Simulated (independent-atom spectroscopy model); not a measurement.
## X-ray fluorescence of PrNiC₂

Material: PrNiC₂, density 6.882 g/cm³ (from a DFT-relaxed cell). Simulated primary fluorescence of a thick homogeneous sample (Sherman equation, xraylib cascade cross sections); no secondary enhancement or detector response. Only a fixed set of main lines is modelled (Kα, Kβ; from Sc Lℓ, Lη, Lα, Lβ1-4,6,15, Lγ1-3; from Gd Mα and Mβ, which are rough), and Siegbahn partners within 80 eV are merged at their weighted mean. Lines under 1 keV or 0.3 % are left out.

Conditions: 22.163 keV photons, incidence 90°, take-off 30° from the surface.

```
energy (keV)  assignment  relative intensity  depth (μm)
       4.453       Pr Lℓ                 1.2         2.2
       4.929       Pr Lη                0.67         2.9
       5.031    Pr Lα1,2                42.4         3.0
       5.489      Pr Lβ1                31.6         3.7
       5.497      Pr Lβ4                 7.5         3.7
       5.593      Pr Lβ3                11.8         3.9
       5.660      Pr Lβ6                0.51         4.0
       5.851   Pr Lβ2,15                10.0         4.3
       6.327      Pr Lγ1                 3.2         2.3
       6.610    Pr Lγ2,3                 2.3         1.9
       7.472    Ni Kα1,2               100.0         2.3
       8.265    Ni Kβ1,3                17.3         2.9
```

The depth is the 1/e sampling depth of each line in this geometry.

**Question.** How do the shares of the listed intensity compare with the atomic fractions?

**Answer.** Ni: 51.3 % of the intensity, 25.0 % of the atoms; Pr: 48.7 % of the intensity, 25.0 % of the atoms. Excitation, fluorescence yield and absorption in the matrix differ from line to line. No peak is listed for C (not excited, outside the range or under the cut).
